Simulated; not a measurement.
WSe2:
```
WSe2
1.0
    3.29560     0.00000     0.00000
   -1.64780     2.85407     0.00000
    0.00000     0.00000     7.37688
W Se
1 2
Direct
  0.00000   0.00000   0.00000
  0.33333   0.66667   0.23326
  0.66667   0.33333   0.76674
```

Relaxed with PBE. Special points in fractions of this cell's reciprocal vectors: Γ (0.000, 0.000, 0.000); M (0.500, 0.000, 0.000); K (0.333, 0.333, 0.000); A (0.000, 0.000, 0.500); L (0.500, 0.000, 0.500); H (0.333, 0.333, 0.500).

Q: List the band energies nearest the Fermi level at these points for PBE (plane waves, PAW).

A: In eV from the Fermi level; about four levels below and three above (degenerate sets whole), none deeper than 8.9 eV; points with the same levels are listed once.

```
k                          below                above
-  -----------------------------  -------------------
Γ        -2.77 -1.60 -0.70 -0.70  0.18 0.18 3.32 3.32
M        -3.70 -3.32 -2.23 -1.53       1.44 1.80 3.13
K  -5.65 -5.65 -4.07 -4.03 -4.03       0.50 0.50 0.87
A  -3.37 -3.37 -0.98 -0.71 -0.71  0.15 0.15 3.37 3.37
L        -3.72 -2.96 -2.40 -1.47       1.44 1.91 3.36
H  -5.65 -5.65 -4.19 -4.01 -4.01       0.25 0.25 0.88
```

Space group P-3m1 (CdI2 type). The cell is a constructed one: a structure type filled with these elements; the Crystallography Open Database copy checked does not list it. It is not the phase usual at ambient conditions (space group No. 194). The cell was relaxed with PBE under the symmetry of its start; whether a distortion lowers the energy is not shown. The run is not spin-polarised. A crystal of weakly bound layers computed without a dispersion correction: the cell and the soft elastic constants depend strongly on that. Spin–orbit coupling is left out wherever it is not named.

Potentials: the later of the program's two PAW sets.
